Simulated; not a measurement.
## Data sheet: VO2 (DFT)

VO$_{2}$:
```cif
data_O4V2
_chemical_formula_sum 'V2 O4'
_space_group_name_H-M_alt 'P 1'
_space_group_IT_number 1
_cell_length_a 4.53652
_cell_length_b 4.53652
_cell_length_c 2.80395
_cell_angle_alpha 90.000
_cell_angle_beta 90.000
_cell_angle_gamma 90.000
loop_
_space_group_symop_operation_xyz
  'x, y, z'
loop_
_atom_site_label
_atom_site_type_symbol
_atom_site_fract_x
_atom_site_fract_y
_atom_site_fract_z
_atom_site_occupancy
V1 V 0.00000 0.00000 0.00000 1
V2 V 0.50000 0.50000 0.50000 1
O1 O 0.29898 0.29898 0.00000 1
O2 O 0.70102 0.70102 0.00000 1
O3 O 0.20102 0.79898 0.50000 1
O4 O 0.79898 0.20102 0.50000 1
```
The run is spin-polarised; directions of the spins, atom by atom: ↓ ↓ 0 0 0 0.

Space group P4_2/mnm (No. 136), rutile; conventional cell a = b = 4.537 Å, c = 2.804 Å, α = β = γ = 90.00°.

Method: plane-wave PAW PBEsol. Structure relaxed to zero pressure with the same functional. Other levels are named where they apply.

### Cell and energy

```yaml
volume_per_atom: 9.62 Å³
density: 4.77 g/cm³
Formation energy from the elements (no fitted shifts): -230 kJ/mol of atoms
```

### Electronic structure

```yaml
electronic_character: metallic (no gap)
Density of states at the Fermi level: 0.48 states/eV per atom (mean over ±0.08 eV)
```

### Magnetism

```yaml
magnetic_order: ferromagnetic
net_moment: 0.33 μB per atom
```

### Mechanics

```yaml
Bulk modulus (Birch–Murnaghan fit): 244 GPa
Pressure derivative B′: 4.9
```

This is a known high-temperature phase of the composition, computed here at zero pressure and temperature. Symmetry was held in the PBEsol relaxation; whether a distortion lowers the energy is not shown. Spin order of the final state: ferromagnetic, chosen from 5 collinear starts compared on coarse meshes (ties went to the first, and starts can fall back to one state), not a proven ground state. No Hubbard U is applied. The compound may be a true metal, but semilocal functionals without U, or a wrong spin order, can also close a gap. Real rutile VO2 is a paramagnetic metal without long-range magnetic order. The references are the lowest solids computed at this level, not always the standard phases (solids in place of the gases).

Potentials: the earlier of the program's two PAW sets. The files were generated under PBE; for other functionals the program regenerates the frozen cores, and for LDA and PBEsol the local potential too.
